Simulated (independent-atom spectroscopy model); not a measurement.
Model calculation of the specular X-ray reflectivity by Parratt recursion with Névot-Croce roughness and Henke factors; no beam divergence or background; θ is the grazing angle of incidence, not 2θ. Photon energy 17479.3 eV (λ = 0.7093 Å).

Q: A film of IrO₂ lies on MgO (density 3.58 g/cm³, roughness 0.62 nm). What thickness, density and surface roughness give this curve?

(θ (°), log₁₀ R): (0.100, -0.05), (0.150, -0.12), (0.200, -0.36), (0.250, -1.19), (0.300, -2.07), (0.350, -1.79), (0.400, -2.22), (0.450, -3.14), (0.500, -2.80), (0.550, -2.79), (0.600, -3.27), (0.650, -3.80), (0.700, -3.52), (0.750, -3.57), (0.800, -3.99), (0.850, -4.32), (0.900, -4.17), (0.950, -4.25), (1.000, -4.58), (1.050, -4.81), (1.100, -4.77), (1.150, -4.87), (1.200, -5.12), (1.250, -5.31), (1.300, -5.34), (1.350, -5.46), (1.400, -5.66), (1.450, -5.82), (1.500, -5.91), (1.550, -6.04), (1.600, -6.21), (1.650, -6.36), (1.700, -6.48), (1.750, -6.62), (1.800, -6.78), (1.850, -6.93), (1.900, -7.07), (1.950, -7.21), (2.000, -7.37), (2.050, -7.52)

A: The curve was made with thickness 9.99 nm, density 10.6 g/cm³ and roughness 0.36 nm. In a fit the fringe spacing fixes the thickness, the fringe contrast, and the critical angle where the film's is the higher one, the density, and the decay at high angle the roughness. Three successive clear minima on this grid, from 0.65° to 1.05°, give λ/(2Δsin θ) ≈ 10 nm without a refraction correction.
